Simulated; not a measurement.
SrAgSF:
```cif
data_Ag2F2S2Sr2
_chemical_formula_sum 'Sr2 Ag2 S2 F2'
_space_group_name_H-M_alt 'P4/nmm :1'
_space_group_IT_number 129
_space_group_name_Hall 'P 4ab 2ab -1ab'
_cell_length_a 3.98251
_cell_length_b 3.98251
_cell_length_c 8.76814
_cell_angle_alpha 90.000
_cell_angle_beta 90.000
_cell_angle_gamma 90.000
loop_
_space_group_symop_operation_xyz
  'x, y, z'
  '-y+1/2, x+1/2, z'
  '-x, -y, z'
  'y+1/2, -x+1/2, z'
  'x+1/2, -y+1/2, -z'
  '-y, -x, -z'
  '-x+1/2, y+1/2, -z'
  'y, x, -z'
  '-x+1/2, -y+1/2, -z'
  'y, -x, -z'
  'x+1/2, y+1/2, -z'
  '-y, x, -z'
  '-x, y, z'
  'y+1/2, x+1/2, z'
  'x, -y, z'
  '-y+1/2, -x+1/2, z'
loop_
_atom_site_label
_atom_site_type_symbol
_atom_site_symmetry_multiplicity
_atom_site_Wyckoff_symbol
_atom_site_fract_x
_atom_site_fract_y
_atom_site_fract_z
_atom_site_occupancy
Sr1 Sr 2 c 0.50000 0.00000 0.15760 1
Ag1 Ag 2 b 0.50000 0.50000 0.50000 1
S1 S 2 c 0.00000 0.50000 0.30645 1
F1 F 2 a 0.00000 0.00000 0.00000 1
```

Relaxed at zero pressure with LDA in a plane-wave PAW code.

Question: The volume is lowered by 9 % and shape and atoms relax at that volume. What pressure results, and how do the axes share the change?

Answer: 8.8 GPa; a -2.2 %, b -2.2 %, c -4.9 %; the energy rises by 40 meV/atom.

Question: The gap sampled on the k-mesh is 1.22 eV before. And after?

Answer: 1.44 eV.

Question: Give the new structure.

Answer: 
Space group P4/nmm, origin choice 1 (No. 129); a = 3.8961 Å, b = 3.8961 Å, c = 8.3370 Å, α = 90.00°, β = 90.00°, γ = 90.00°

| atom | site | symmetry | x | y | z |
|---|---|---|---|---|---|
| Sr | 2c | 4mm | 0.5000 | 0.0000 | 0.1614 |
| Ag | 2b | -4m2 | 0.5000 | 0.5000 | 0.5000 |
| S | 2c | 4mm | 0.0000 | 0.5000 | 0.3000 |
| F | 2a | -4m2 | 0.0000 | 0.0000 | 0.0000 |

The phase is kept; no other phase was compared at this pressure.

The first step of the workflow began from a Materials Project structure, measured or hypothetical; the Crystallography Open Database copy checked does not list it. Its standing as an ambient phase is unchecked. Symmetry was held in the LDA relaxation; phonons on a q-mesh show no instability. No spin polarisation was allowed. Scalar-relativistic: spin–orbit coupling is off unless named, which matters more the heavier the elements.

Potentials: the later of the program's two PAW sets.
